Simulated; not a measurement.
Consider the following.

FeBiO₃:
```yaml
crystal:
  lattice:
    - [-2.86731, 3.69482, 2.99151]
    - [2.86731, -3.69482, 2.99151]
    - [2.86731, 3.69482, -2.99151]
  atoms:
    - { symbol: Bi, position: [0.86386, 0.11386, 0.75000] }
    - { symbol: Fe, position: [0.04532, 0.54532, 0.50000] }
    - { symbol: O, position: [0.22705, 0.47705, 0.75000] }
    - { symbol: O, position: [0.73010, 0.46055, 0.73045] }
    - { symbol: O, position: [0.73010, 0.99964, 0.26955] }
    - { symbol: Bi, position: [0.36386, 0.11386, 0.25000] }
    - { symbol: Fe, position: [0.54532, 0.54532, 0.00000] }
    - { symbol: O, position: [0.72705, 0.47705, 0.25000] }
    - { symbol: O, position: [0.23010, 0.46055, 0.23045] }
    - { symbol: O, position: [0.23010, 0.99964, 0.76955] }
```
The run is spin-polarised.

This is the PBEsol-relaxed structure. Cartesian axes are those of the cell as given.

Problem. All from DFT-PBEsol with PAW potentials, unless another level is named. Predict the net moment.

Solution. 0.00 μB per atom.

Problem. Predict the electronic dielectric constant ε∞ (DFPT).

Solution. 12.0 (xx), 17.2 (yy), 9.10 (zz).

Space group Amm2. The start of the workflow was typed in or built on a structure type; neither database checked (COD, Materials Project) lists it. It is not the phase usual at ambient conditions (space group No. 161). The PBEsol relaxation kept the symmetry of its start, as lowered by the spin order; its stability against distortions is not shown here. Spin order of the final state: antiferromagnetic, chosen from 5 collinear starts compared on coarse meshes (ties went to the first, and starts can fall back to one state), not a proven ground state. No Hubbard U is applied. Spin–orbit coupling is left out wherever it is not named.

Potentials: the earlier of the program's two PAW sets. The files were generated under PBE; for other functionals the program regenerates the frozen cores, and for LDA and PBEsol the local potential too.
